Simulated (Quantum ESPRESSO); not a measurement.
Field gradients of Ba$_{2}$LaBiO$_{6}$ from PBE PAW (JTH datasets; density from pw.x of a modified build of Quantum ESPRESSO, gradients reconstructed from it by a script). The input of pw.x:

```
&CONTROL
  calculation = 'scf'
  prefix = 'x'
  pseudo_dir = './pseudo'
  outdir = './out'
  tprnfor = .true.
/
&SYSTEM
  ibrav = 0
  nat = 10
  ntyp = 4
  ecutwfc = 60
  ecutrho = 240
  occupations = 'fixed'
  nbnd = 45
/
&ELECTRONS
  conv_thr = 1e-11
/
ATOMIC_SPECIES
Ba 137.327 Ba.GGA_PBE-JTH.UPF
La 138.905 La.GGA_PBE-JTH.UPF
Bi 208.980 Bi.GGA_PBE-JTH.UPF
O 15.999 O.GGA_PBE-JTH.UPF
CELL_PARAMETERS angstrom
    0.000000000000     4.469635000000     4.469635000000
    4.469635000000     0.000000000000     4.469635000000
    4.469635000000     4.469635000000     0.000000000000
ATOMIC_POSITIONS crystal
Ba     0.250000000000     0.250000000000     0.250000000000
Ba     0.750000000000     0.750000000000     0.750000000000
La     0.500000000000     0.500000000000     0.500000000000
Bi     0.000000000000     0.000000000000     0.000000000000
O      0.761350000000     0.238650000000     0.238650000000
O      0.238650000000     0.761350000000     0.761350000000
O      0.238650000000     0.761350000000     0.238650000000
O      0.761350000000     0.238650000000     0.761350000000
O      0.238650000000     0.238650000000     0.761350000000
O      0.761350000000     0.761350000000     0.238650000000
K_POINTS automatic
5 5 5 0 0 0
```
The geometry is a computed Materials Project entry, not a measured one. It is Ba2LaBiO6 in Fm-3m; whether this form has been observed was not checked. Stability against distortions was not tested. Forces on the atoms reach 0.27 eV/Å at this level. The run has no spin polarisation.

Vzz is the sum of three terms, each taken along its main axis: the smooth valence density, the ions (nucleus and frozen core) with the augmentation charges of all other spheres, and the all-electron minus smooth density in the atom's own sphere. The split hangs on the datasets.  Cores are frozen. Against all-electron runs on small test molecules, this scheme's |Vzz| missed by −2 to +6 % on O.

```
site                         smooth valence density  ions and other spheres  own sphere  Vzz (a.u.)
---------------------------  ----------------------  ----------------------  ----------  ----------
O (atoms 5, 6, 7, 8, 9, 10)                  -0.176                   0.371         ___         ___
```

### Question
Some entries are withheld; supply them.

### Answer

- O (atoms 5, 6, 7, 8, 9, 10), own sphere: 0.538
- O (atoms 5, 6, 7, 8, 9, 10), Vzz (a.u.): 0.734
